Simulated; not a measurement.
Input file for the program:

Input:
```yaml
crystal:
  lattice:
    - [0.0, 4.11342, 4.11342]
    - [4.11342, 0.0, 4.11342]
    - [4.11342, 4.11342, 0.0]
  atoms:
    - { symbol: Mg, position: [0.75, 0.75, 0.75] }
    - { symbol: Mg, position: [0.5, 0.5, 0.5] }
    - { symbol: Mg, position: [0.125, 0.625, 0.125] }
    - { symbol: Mg, position: [0.125, 0.125, 0.125] }
    - { symbol: Mg, position: [0.625, 0.125, 0.125] }
    - { symbol: Mg, position: [0.125, 0.125, 0.625] }
kpoints:
  mp_grid: { grid: [7, 7, 7] }
basis: { xc_grid: 2 }
hamiltonian:
  xc: pbesol
  pseudopotentials: { kind: paw }
scf:
  occupations: { method: gaussian, width: 0.1 }
relax:
  f_tol: 0.02
  max_steps: 150
  cell: {}
output: { eigenvalues: true }
```

Output (shortened):

```
Pseudopotential: Mg, paw, valence charge 10
Functional definition: PBEsol
Crystal: 6 atoms, lattice volume = 139.200 Å³
Basis set: ecut = 420 eV, 2733 PW (Γ), exchange–correlation on 80×80×80 points (8 copies of the dense FFT grid, shifted against one another)
Bands: 36, of which v1, the nominal top of the filled ones, is band 30 counted from 1 (29 counted from 0)
Symmetry: 48 space group operations
Space group: Fd-3m (ITA 227), of the structure as read, at distance tolerance 5.2e-5 Å
k-points: 20 of 343
SCF iter   1: F=—  HF=-11471.842442 eV  |F-HF|=—  |Δ(HF+E_count)|=         —  Δρ=2.05e-3  dr2=3.65e-3  ethr=1.77e-3  ⟨swp⟩=8.4  Hψ=3290  notcnv=0
preconditioner: auto → Kerker (q_TF=auto, 2.371 Å⁻¹)
SCF iter   2: F=—  HF=-11471.840176 eV  |F-HF|=—  |Δ(HF+E_count)|=   2.27e-3  Δρ=8.63e-4  dr2=1.35e-3  ethr=6.08e-6  ⟨swp⟩=2.0  Hψ=1388  notcnv=0
SCF iter   3: F=—  HF=-11471.839819 eV  |F-HF|=—  |Δ(HF+E_count)|=   3.57e-4  Δρ=2.72e-4  dr2=2.92e-4  ethr=2.24e-6  ⟨swp⟩=3.0  Hψ=1328  notcnv=0
SCF iter   4: F=—  HF=-11471.839753 eV  |F-HF|=—  |Δ(HF+E_count)|=   6.62e-5  Δρ=3.91e-5  dr2=6.09e-6  ethr=4.86e-7  ⟨swp⟩=2.0  Hψ=817  notcnv=0
SCF iter   5: F=—  HF=-11471.839742 eV  |F-HF|=—  |Δ(HF+E_count)|=   1.06e-5  Δρ=1.32e-5  dr2=2.74e-7  ethr=1.02e-8  ⟨swp⟩=2.0  Hψ=823  notcnv=0
SCF iter   6: F=-11471.839742 eV  HF=-11471.839742 eV  |F-HF|=5.03e-9  |Δ(HF+E_count)|=   3.48e-8  Δρ=3.04e-6  dr2=1.08e-8  ethr=1.67e-10  ⟨swp⟩=7.5  Hψ=2858  notcnv=0
SCF 1 converged in 6 iterations: F = -11471.839742 eV  dr2 = 1.08e-8
relax step   1: F+E_penalty+E_count = -11471.83974227 eV  Δ(F+E_penalty+E_count) = +0.000e0 eV  max|allowed force component| = 1.735e-18 eV/Å  Δτ_max = 0.0000 Å  P = +0.277 GPa  Ω = 139.200 Å³  (6 SCF iters, dr2 threshold 1.00e-7 eV, accepted)
Crystal: 6 atoms, lattice volume = 140.076 Å³
iter 1 solved again at ethr=5.11e-8 eV; its pass at ethr=3.10e-3 eV (dr2=3.06e-5 eV) is discarded
SCF iter   1: F=—  HF=-11471.840647 eV  |F-HF|=—  |Δ(HF+E_count)|=         —  Δρ=8.81e-5  dr2=3.19e-5  ethr=5.11e-8  ⟨swp⟩=2.2  Hψ=3284  notcnv=0
preconditioner: auto → Resta (q_TF=auto, 2.369 Å⁻¹)
SCF iter   2: F=—  HF=-11471.840627 eV  |F-HF|=—  |Δ(HF+E_count)|=   2.07e-5  Δρ=5.32e-5  dr2=1.07e-5  ethr=5.11e-8  ⟨swp⟩=1.8  Hψ=769  notcnv=0
SCF iter   3: F=-11471.840622 eV  HF=-11471.840622 eV  |F-HF|=3.51e-8  |Δ(HF+E_count)|=   4.42e-6  Δρ=6.41e-6  dr2=7.37e-8  ethr=3.19e-10  ⟨swp⟩=3.9  Hψ=3057  notcnv=0
SCF 2 converged in 3 iterations: F = -11471.840622 eV  dr2 = 7.37e-8
relax step   2: F+E_penalty+E_count = -11471.84062215 eV  Δ(F+E_penalty+E_count) = -8.799e-4 eV  max|allowed force component| = 3.219e-17 eV/Å  Δτ_max = 0.0000 Å  P = +0.052 GPa  Ω = 140.076 Å³  energy of the carried Pulay correction = -1.546e-5 eV  (3 SCF …
Crystal: 6 atoms, lattice volume = 140.280 Å³
iter 1 solved again at ethr=3.74e-9 eV; its pass at ethr=3.10e-3 eV (dr2=2.25e-6 eV) is discarded
SCF iter   1: F=—  HF=-11471.840664 eV  |F-HF|=—  |Δ(HF+E_count)|=         —  Δρ=2.40e-5  dr2=2.31e-6  ethr=3.74e-9  ⟨swp⟩=2.1  Hψ=3285  notcnv=0
preconditioner: auto → Resta (q_TF=auto, 2.368 Å⁻¹)
SCF iter   2: F=—  HF=-11471.840652 eV  |F-HF|=—  |Δ(HF+E_count)|=   1.17e-5  Δρ=1.46e-5  dr2=7.76e-7  ethr=3.74e-9  ⟨swp⟩=1.8  Hψ=769  notcnv=0
SCF iter   3: F=—  HF=-11471.840652 eV  |F-HF|=—  |Δ(HF+E_count)|=   3.06e-7  Δρ=2.19e-6  dr2=7.94e-9  ethr=1.29e-9  ⟨swp⟩=2.0  Hψ=839  notcnv=0
SCF iter   4: F=-11471.840652 eV  HF=-11471.840652 eV  |F-HF|=2.42e-10  |Δ(HF+E_count)|=   2.05e-9  Δρ=6.86e-7  dr2=8.40e-10  ethr=1.13e-11  ⟨swp⟩=4.0  Hψ=2139  notcnv=0
SCF 3 converged in 4 iterations: F = -11471.840652 eV  dr2 = 8.40e-10
relax step   3: F+E_penalty+E_count = -11471.84065205 eV  Δ(F+E_penalty+E_count) = -2.990e-5 eV  max|allowed force component| = 2.776e-17 eV/Å  Δτ_max = 0.0000 Å  P = +0.001 GPa  Ω = 140.280 Å³  energy of the carried Pulay correction = -1.905e-5 eV  (4 SCF …
Crystal: 6 atoms, lattice volume = 140.280 Å³
iter 1 solved again at ethr=1.16e-8 eV; its pass at ethr=3.10e-3 eV (dr2=6.94e-6 eV) is discarded
SCF iter   1: F=—  HF=-11471.840681 eV  |F-HF|=—  |Δ(HF+E_count)|=         —  Δρ=1.49e-6  dr2=1.08e-9  ethr=1.16e-8  ⟨swp⟩=3.8  Hψ=4994  notcnv=0
preconditioner: auto → Resta (q_TF=auto, 2.368 Å⁻¹)
SCF iter   2: F=—  HF=-11471.840670 eV  |F-HF|=—  |Δ(HF+E_count)|=   1.01e-5  Δρ=9.33e-7  dr2=6.04e-10  ethr=1.79e-12  ⟨swp⟩=3.0  Hψ=1421  notcnv=0
SCF iter   3: F=-11471.840670 eV  HF=-11471.840670 eV  |F-HF|=6.37e-11  |Δ(HF+E_count)|=  1.15e-10  Δρ=2.59e-7  dr2=5.06e-11  ethr=1.00e-12  ⟨swp⟩=4.0  Hψ=2986  notcnv=0
SCF 4 converged in 3 iterations: F = -11471.840670 eV  dr2 = 5.06e-11
relax step   4: F+E_penalty+E_count = -11471.84067049 eV  Δ(F+E_penalty+E_count) = -1.844e-5 eV  max|allowed force component| = 2.776e-17 eV/Å  Δτ_max = 0.0000 Å  P = +0.001 GPa  Ω = 140.280 Å³  stress off target by 5.92e-4 GPa  SCF on the basis re-selected …
basis re-selected at this cell: Δ(F+E_penalty+E_count) = -1.844e-5 eV, ΔP = +0.000 GPa vs the last step
the relaxation is at rest under the 48 symmetry operations that the run kept from its start: a minimum is not shown …
SCF converged after 3 iterations
Stability not checked: this state was not tested for a lower state beside it, because too few of the mixer's solves of this state at the end of the SCF gave a …
Free energy (F): -11471.840670 eV
Harris-Foulkes:  -11471.840670 eV  (|F-HF|=6.37e-11)
Internal energy: -11471.826947 eV  (E = F + TS)
E sigma→0 (E₀):  -11471.833809 eV
Entropy (-TS):   -0.013724 eV (-2.287 meV/atom)
Fermi energy:    5.438554 eV
--- Per-component energies (eV) ---
  E_band       = -2148.349827
  E_kinetic    = 449.249026
  E_local      = -9858.687701  (includes V_loc(G=0)·N_el)
  E_nonlocal   = 578.278541
  E_hartree    = 3531.272666
  E_xc         = -168.569353
  E_vxc        = -218.547087  (∫ρ·V_xc dr)
  E_paw        = -1687.594175  (= ΣΔE_a)
  E_vpaw       = -161.187327  (= ΣTr[D̂ρ^β])
  E_aug_tail   = -0.000015  (compensation charges beyond the density's cutoff)
  E_ewald      = -4316.129110
  E_core_change = 0.353174  (= ΣΔE_core)
  E_smearing   = -0.013724  (= −TS)
  E_closure    = 0.000000  (closes the sum)
  Σ components = -11471.840670   (vs F -11471.840670, Δ=0.00e0)
  [band-id]    e_kinetic+e_local+e_nonlocal+2·e_hartree+e_vxc+e_vpaw+e_augmentation_tail = -2148.349231   (vs E_band -2148.349827, Δ=5.96e-4)
--- Forces (eV/Å), atoms counted from 1 ---
  atom   1  Mg     0.00000000     0.00000000     0.00000000
  atom   2  Mg     0.00000000     0.00000000     0.00000000
  atom   3  Mg     0.00000000     0.00000000     0.00000000
  atom   4  Mg     0.00000000     0.00000000     0.00000000
  atom   5  Mg     0.00000000     0.00000000     0.00000000
  atom   6  Mg     0.00000000     0.00000000     0.00000000
  max |Σ_I F_I| component: 2.89e-19 eV/Å
--- Stress (GPa, compression-positive) ---
        0.000592       0.000000       0.000000
        0.000000       0.000592       0.000000
        0.000000       0.000000       0.000592
  P = ⅓ Tr σ = 0.0006 GPa (0.006 kbar)
--- Band table (eV; the first three rows and the last of 20) ---
  k-point 0: bands = ["-70.4827", "-70.4824", "-70.1086", "-70.1015", "-70.1015", "-70.1015", "-37.4236", "-37.4236", "-37.4236", "-37.4213", "-37.4213", "-37.4213", "-37.0930", "-37.0649", "-37.0649", "-37.0649", "-37.0571", "-37.0571", "-37.0323", …
  k-point 1: bands = ["-70.4827", "-70.4824", "-70.1084", "-70.1018", "-70.1015", "-70.1015", "-37.4236", "-37.4236", "-37.4236", "-37.4213", "-37.4213", "-37.4213", "-37.0907", "-37.0642", "-37.0639", "-37.0639", "-37.0565", "-37.0565", "-37.0334", …
  k-point 2: bands = ["-70.4827", "-70.4824", "-70.1077", "-70.1025", "-70.1015", "-70.1015", "-37.4237", "-37.4237", "-37.4235", "-37.4214", "-37.4212", "-37.4212", "-37.0852", "-37.0621", "-37.0621", "-37.0612", "-37.0540", "-37.0540", "-37.0369", …
  k-point 19: bands = ["-70.4826", "-70.4825", "-70.1056", "-70.1046", "-70.1015", "-70.1015", "-37.4240", "-37.4240", "-37.4227", "-37.4222", "-37.4210", "-37.4209", "-37.0696", "-37.0622", "-37.0567", "-37.0561", "-37.0503", "-37.0499", "-37.0433", …
--- Relaxed structure (3 steps of the walk, 3 accepted, 1 SCFs on fresh bases) ---
  F+E_penalty+E_count = -11471.84067049 eV   max|allowed force component| = 2.776e-17 eV/Å   (the final SCF, on the basis selected at the relaxed cell)
  cell:  # Å, volume = 140.2803 Å³
    - [0.0, 4.1240335416251535, 4.1240335416251535]
    - [4.1240335416251535, 0.0, 4.1240335416251535]
    - [4.1240335416251535, 4.1240335416251535, 0.0]
  atoms:
    - { symbol: Mg, position: [0.7500000000000001, 0.7500000000000001, 0.7500000000000001] }
    - { symbol: Mg, position: [0.5, 0.5, 0.5] }
    - { symbol: Mg, position: [0.125, 0.625, 0.125] }
    - { symbol: Mg, position: [0.125, 0.125, 0.125] }
    - { symbol: Mg, position: [0.625, 0.125, 0.125] }
    - { symbol: Mg, position: [0.125, 0.125, 0.625] }
```

Cost: very roughly 10 core-seconds on shared cores.

The start of the workflow was typed in or built on a structure type; neither database checked (COD, Materials Project) lists it. It is not the phase usual at ambient conditions (space group No. 194). The PBEsol relaxation kept the symmetry of its start; its stability against distortions is not shown here.

Potentials: the later of the program's two PAW sets.

The program is a plane-wave DFT code.
